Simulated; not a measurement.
Relaxed-ion elastic tensor of B2Ru in space group P6/mmm (No. 191; Ru on 1a, B on 2d) in GPa (Voigt order), DFT-PBEsol with PAW potentials; density 8.06 g/cm³, 8.43 Å³ per atom.

```
 457   276   220   0.0   0.0   0.0
 276   457   220   0.0   0.0   0.0
 220   220   441   0.0   0.0   0.0
 0.0   0.0   0.0  37.1   0.0   0.0
 0.0   0.0   0.0   0.0  37.1   0.0
 0.0   0.0   0.0   0.0   0.0  90.5
```

Q: Is the crystal mechanically stable?

A: Yes: the smallest eigenvalue of C is 37.1 GPa.

Q: Work out the Voigt, Reuss and Hill averages.

A: K_V = 310, K_R = 308, K_H = 309; G_V = 75.6, G_R = 59.4, G_H = 67.5 GPa.

Q: Give Young's modulus, Poisson's ratio, Pugh's ratio and the universal anisotropy index.

A: E = 9KG/(3K + G) = 189 GPa; ν = 0.40; K/G = 4.57 (ductile by the Pugh limit of 1.75); A_U = 5G_V/G_R + K_V/K_R − 6 = 1.37.

Q: Estimate the sound speeds and the Debye temperature.

A: v_l = √((K + 4G/3)/ρ) = 7040 m/s, v_t = √(G/ρ) = 2890 m/s, mean 3280 m/s; Θ = (h/k)(3n/4πV)^(1/3) v_m = 479 K.

Q: Solve the Christoffel equation for the three sound speeds along x, y, z.

A: Eigenvalues of C_ijkl n_j n_l equal ρv². In km/s, slowest first: x 2.15, 3.35, 7.53; y 2.15, 3.35, 7.53; z 2.15, 2.15, 7.40.

Q: How much does each axis shrink under pressure?

A: Linear compressibilities β_i = Σ_j S_ij (j = 1 to 3): x 0.98, y 0.98, z 1.3 per TPa.

A made-up cell: these elements were put on the sites of a structure type; neither database checked (COD, Materials Project) lists it. COD files the formula under space group No. 59. Whether it is the stable phase at ambient conditions was not checked. The cell was relaxed with PBEsol under the symmetry of its start; whether a distortion lowers the energy is not shown. No spin polarisation was allowed. As this level gives no gap, shear constants depend on the k-mesh and smearing (Fermi–Dirac, 0.1 eV here). On the denser mesh and wider smearing of the elastic run this cell carries a stress of 0.4 GPa.

Potentials: the earlier of the program's two PAW sets. The files were generated under PBE; for other functionals the program regenerates the frozen cores, and for LDA and PBEsol the local potential too.
